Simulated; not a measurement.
# Si in I4₁32

Space group I4₁32 (No. 214); a = 6.3910 Å, b = 6.3910 Å, c = 6.3910 Å, α = 90.00°, β = 90.00°, γ = 90.00°

```json
[
 {"atom": "Si", "site": "8a", "symmetry": ".32", "x": "0.1250", "y": "0.1250", "z": "0.1250"}
]
```

What layers does a cut along (001) meet, and what is the surface unit cell?

Surface mesh 6.391 Å × 6.391 Å, angle 90.0°, area 40.85 Å². The stacking repeats (up to a lateral shift) every 3.196 Å. Layers (atoms within 0.1 Å grouped), per mesh:

| layer | height (Å) | atoms | gap to next (Å) |
|---|---|---|---|
| 1 | 0.00 | Si2 | 1.60 |
| 2 | 1.60 | Si2 | 1.60 |

The structure was relaxed: PBEsol, not spin-polarised, no dispersion term. The cell is a decorated prototype, which may or may not be a known phase. (spglib and pymatgen; tolerance 0.01 Å.)
